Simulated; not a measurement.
# Pa: reading a single point

```
Pa
1.0
    -1.82592    1.82592    1.82592
     1.82592   -1.82592    1.82592
     1.82592    1.82592   -1.82592
Pa
1
Direct
  0.00000 0.00000 0.00000
```

Method: r2SCAN, no spin polarisation; PAW, plane waves to 500 eV, 13×13×13 Γ-centred mesh, fermi-dirac occupations (width 0.1 eV), atoms fixed.

**Question.** Describe some of the short contacts.

**Answer.** Pa–Pa at 3.16 Å: least valence density 0.26 e/Å³ and ELF 0.14 there. Both are smooth PAW fields, read partly inside the augmentation spheres.

**Question.** Is there a gap?

**Answer.** It is a metal, with about 2.5 states/eV a cell as the mean within 0.25 eV of the Fermi level, mostly Pa f (68 %) and Pa d (26 %).

**Question.** Is the cell too large or too small?

**Answer.** The pressure is 0.5 GPa (compression positive), so with the atoms held at these fractions the cell would first expand.

Origin: a known structure type with other elements, at an estimated volume, so it need not be a known compound. Caveats: many states at the Fermi level without spin polarisation, so a magnetic state may lie lower.

The run behind this took 7.3 s on one thread (processor not recorded). The program was a development build.
